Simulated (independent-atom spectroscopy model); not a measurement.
## Ion backscattering of DyInO₃

Material: DyInO₃, density 7.714 g/cm³ (from a DFT-relaxed cell). Simulated ion backscattering from a thin film (Rutherford cross sections with L'Ecuyer screening, mean atomic weights, no energy loss or resonances); ideal resolution, and atoms about as light as the ion give no peak.

Input settings:

```yaml
task: "rbs"
elements: ["Dy", "In", "O"]
counts: [1, 1, 3]
density: 7.714   # g/cm^3
ion: "Li"
ion_energy: 3.0   # MeV
scattering_angle: 165   # deg
```

Conditions: 3 MeV ⁷Li ions, scattering angle 165°.

| energy (keV) | assignment | relative intensity | kinematic factor | cross section (b/sr) |
| --- | --- | --- | --- | --- |
| 471 | O | 3.0 | 0.1570 | 0.0567 |
| 2359 | In | 55.2 | 0.7862 | 3.17 |
| 2531 | Dy | 100.0 | 0.8438 | 5.74 |

Question: How do the shares of the listed intensity compare with the atomic fractions?

Answer: Dy: 63.2 % of the intensity, 20.0 % of the atoms; In: 34.9 % of the intensity, 20.0 % of the atoms; O: 1.9 % of the intensity, 60.0 % of the atoms. The Rutherford cross section grows roughly as Z².
